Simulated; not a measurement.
# Na3Ca3InP4: gradients before and after relaxing the atoms

Start: a measured structure from the Crystallography Open Database (COD), taken as it stands.

```
Na Ca In P
1.0
     9.35800    0.00000    0.00000
    -4.67900    8.10427    0.00000
     0.00000    0.00000    7.14770
Na Ca In P
6 6 2 8
Direct
  0.14370 0.85630 0.07080
  0.28740 0.14370 0.57080
  0.14370 0.28740 0.07080
  0.85630 0.14370 0.57080
  0.71260 0.85630 0.07080
  0.85630 0.71260 0.57080
  0.52698 0.47302 0.23750
  0.05396 0.52698 0.73750
  0.52698 0.05396 0.23750
  0.47302 0.52698 0.73750
  0.94604 0.47302 0.23750
  0.47302 0.94604 0.73750
  0.33333 0.66667 0.36022
  0.66667 0.33333 0.86022
  0.18468 0.81532 0.47450
  0.36936 0.18468 0.97450
  0.18468 0.36936 0.47450
  0.81532 0.18468 0.97450
  0.63064 0.81532 0.47450
  0.81532 0.63064 0.97450
  0.33333 0.66667 0.00000
  0.66667 0.33333 0.50000
```

Atoms are numbered from 1 in the order listed; like atoms form one site, named after its first atom.

Computed with an electronic-structure code: DFT, PBE, plane waves and PAW, scalar-relativistic, 420 eV cutoff, Γ-centred 4×4×4 k-points, Fermi–Dirac smearing 0.02 eV.

The largest force at the start is 0.41 eV/Å. Relaxing the ions at fixed cell moves them by 0.115 Å at most (atom 1, Na) and 0.065 Å rms.

```json
{"site": "Na", "atom": "1", "moved (Å)": "0.115", "first shell before": "4 P at 2.81–3.12 Å", "first shell after": "4 P at 2.79–3.24 Å", "V_zz before (10²¹ V/m²)": "-0.97", "η before": "0.94"}
{"site": "Ca", "atom": "7", "moved (Å)": "0.027", "first shell before": "6 P at 2.94–3.57 Å; also 2 In at 3.26–3.52 Å, 4 Na at 3.33–3.65 Å, 4 Ca at 3.68–3.92 Å", "first shell after": "6 P at 2.89–3.61 Å; also 2 In at 3.28–3.52 Å, 4 Na at 3.38–3.72 Å, 4 Ca at 3.69–3.88 Å", "V_zz before (10²¹ V/m²)": "0.85", "η before": "0.73"}
{"site": "In", "atom": "13", "moved (Å)": "0.031", "first shell before": "4 P at 2.54–2.57 Å", "first shell after": "4 P at 2.54–2.60 Å", "V_zz before (10²¹ V/m²)": "4.26", "η before": "0.00"}
{"site": "P15", "atom": "15", "moved (Å)": "0.020", "first shell before": "1 In at 2.54 Å; also 3 Na at 2.81–2.96 Å, 2 Ca at 3.00 Å", "first shell after": "1 In at 2.54 Å, 3 Na at 2.79–2.98 Å, 2 Ca at 2.97 Å; also 2 Ca at 3.33 Å", "V_zz before (10²¹ V/m²)": "4.61", "η before": "0.41"}
{"site": "P21", "atom": "21", "moved (Å)": "0.053", "first shell before": "1 In at 2.57 Å, 3 Ca at 2.94 Å, 3 Na at 3.12 Å", "first shell after": "1 In at 2.60 Å, 3 Ca at 2.89 Å; also 3 Na at 3.24 Å", "V_zz before (10²¹ V/m²)": "2.84", "η before": "0.00"}
```

Task: How do the gradients change?

Result: 

```tsv
site	atom	V_zz after	η after	change of V_zz
Na	1	1.20	0.97	–
Ca	7	0.75	0.76	-0.10
In	13	3.90	0.00	-0.36
P15	15	4.75	0.34	+0.14
P21	21	3.29	0.00	+0.45
```

The largest change of V_zz along a kept axis is on P21, from 2.84 to 3.29. In per cent, |V_zz| changes by -12 on Ca, -9 on In, +3 to +16 on P (all sites that start above 0.5, bar those whose gradient vanishes or changes sign or whose main axis turns by over 40°). On Na the largest principal value lies along another axis in the second run, so the two V_zz can't be compared directly.

Without spin–orbit coupling (the program notes it for In) the gradients can shift by some per cent, and by up to a factor of two, as the program warns.

Of two timed runs behind this (inputs of 22 atoms), the shorter needed 57 s of wall time and the longer 2.5 min, on 2 threads of Arm Neoverse V2. Launch command: `dft run input.yaml --threads 2 --pin off --max-ram 5120MiB --backend cpu --events-out ev --progress --plain --runs-dir out`. The hosts were shared with other jobs. The program was a development build.
